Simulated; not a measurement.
In PBE in a plane-wave PAW code, K3IO in the anti-perovskite structure (Pm-3m) relaxes to a = 5.375 Å. I has 12 nearest neighbours from 3.80 Å (cuboctahedral); O has 6 nearest neighbours from 2.69 Å (octahedral). Against the elements it lies at -1240 meV/atom, with no fitted shifts.

It is gapped at this level: 1.04 eV (direct). The valence maximum lies at Γ and the conduction minimum at Γ.

The first step of the workflow began from a Materials Project structure, measured or hypothetical; the Crystallography Open Database files this formula in space group No. 221, but the cells were not matched. Its standing as an ambient phase is unchecked. The PBE relaxation kept the symmetry of its start; its stability against distortions is not shown here. The references are the lowest solids computed at this level, not always the standard phases (solids in place of the gases). Scalar-relativistic: spin–orbit coupling is off unless named, which matters more the heavier the elements.

Potentials: the later of the program's two PAW sets.
